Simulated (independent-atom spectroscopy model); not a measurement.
Model calculation of the refractive index n = 1 − δ + i β from Henke atomic scattering factors, independent atoms; the tables cover 30 eV to 30 keV.

The intended calculation: CdHg₄Se₅, density 7.08 g/cm³, photon energy 6403.8 eV.

Problem. The run returned δ = 2.858e-06 and β = 3.388e-07. What was wrong with the input?

Solution. The density was typed ten times too small, and δ and β scale with it. The sound input gives δ = 2.858e-05 and β = 3.388e-06. The typed input was:

```yaml
formula: CdHg4Se5
density: 0.708   # g/cm3
photon_energy: 6403.8   # eV
```
